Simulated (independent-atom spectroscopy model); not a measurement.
Model calculation of the angle-resolved photoelectron peak ratio of a uniform film on a substrate, with effective attenuation lengths from TPP-2M inelastic mean free paths (nominal band gaps) corrected for elastic scattering by the single-scattering albedo, Dirac-Hartree-Slater cross sections, magic-angle geometry in the dipole approximation. Angles are from the surface normal. Film Ga₂O₃ (5.69 g/cm³) on GaAs (5.32 g/cm³), photon energy 1486.7 eV, peaks O 1s (film) and As 3p3/2 (substrate).

Attenuation lengths: 1.54 nm for the film peak in the film, 2.06 nm for the substrate peak in the film and 2.33 nm in the substrate.

Task: The model is R = R∞·[1 − exp(−d/(L_f cos θ))]/exp(−d/(L_s cos θ)), with L_f and L_s the lengths of the film and substrate peaks in the film, and R∞ = 1.770 the ratio of the two bulk signals. How thick is the film?

| emission angle (°) | film/substrate ratio |
| --- | --- |
| 0 | 2.93 |
| 10 | 2.99 |
| 20 | 3.20 |
| 30 | 3.60 |
| 40 | 4.34 |
| 45 | 4.93 |
| 50 | 5.78 |
| 55 | 7.07 |

Result: d = 1.8 nm. At normal emission 1 − exp(−d/L_f) = 0.690 and exp(−d/L_s) = 0.417, which gives R ≈ 2.93.
